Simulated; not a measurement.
## Hf₂Si₂SeO₇ — ¹⁷⁷Hf nuclear quadrupole resonance

Cell: a structure deposited in the COD, relaxed with PBE at fixed cell and then changed (atom 5 (O) replaced by Se, ions relaxed).

```xyz
12
Lattice="-3.2862 3.2862 2.9816 3.2862 -3.2862 2.9816 3.2862 3.2862 -2.9816" Properties=species:S:1:pos:R:3 pbc="T T T"
Hf    0.0000    3.1401    1.2865
Hf    0.0000   -0.0565   -0.0218
Si    3.2862   -0.0554    1.3616
Si    0.0000    0.5389    3.1889
Se    3.2862    1.9555   -0.6741
O     4.5189   -0.3777    0.3646
O     0.0000    1.2235    1.7370
O     2.0536   -0.3777    0.3646
O     3.2862    1.1996    2.3900
O     1.2455    0.3015    4.1706
O     3.2862   -1.2206    2.5326
O     2.0408    3.5877    1.1890
```

Atom numbers follow the list; atoms alike are taken as one site, whose name carries the number of the first.

Level of theory: DFT, PBE, plane waves and PAW (field gradients read without the response of the frozen cores, which leaves them typically 4 to 6 % off), scalar-relativistic, 420 eV cutoff, Γ-centred 5×5×5 k-points, Fermi–Dirac smearing 0.02 eV.

¹⁷⁷Hf: I = 7/2, Q = 3365 mb (year-2017 value). Static lattice, zero field.

Problem. At which frequencies do the ¹⁷⁷Hf NQR lines lie?

Solution. For I = 7/2 and η = 0 the lines are |C_Q|/14 times 1, 2 and 3; η shifts the lowest up most. At large η the states mix, and weaker lines appear at sums of the main ones; lines under 5 % of the strongest are left out.

```json
{"site": "Hf1", "atoms": "1", "V_zz (10²¹ V/m²)": "-31.3", "C_Q (MHz)": "-2545", "η": "0.52", "line frequencies (MHz)": "307.6, 335.0, 530.0, 642.6"}
{"site": "Hf2", "atoms": "2", "V_zz (10²¹ V/m²)": "-8.22", "C_Q (MHz)": "-669", "η": "0.87", "line frequencies (MHz)": "87.8, 115.1, 131.8"}
```

Problem. And for 179Hf (I = 9/2, Q = 3793 mb) on Hf1?

Solution. C_Q scales with Q to -2868 MHz, with lines at 223.9, 273.8, 339.0, 467.5, 497.7 MHz.

The substituted crystal keeps its parent's cell, where the PBE pressure is 31 GPa (principal stresses up to 48 GPa in size), so with PBE the cell would grow if it were relaxed. Without spin–orbit coupling the gradients at and beside Hf can be off by some per cent, at some sites by more.

The run behind this (12 atoms in its input) took 77 s (wall time) on one thread of AMD EPYC 9R45 (Zen 5), with a peak memory of 0.7 GiB. Launch command: `dft run input.yaml --threads 1 --pin off --max-ram 3072MiB --backend cpu --events-out ev --progress --plain --runs-dir out`. The host was shared with other jobs. The program was a development build.
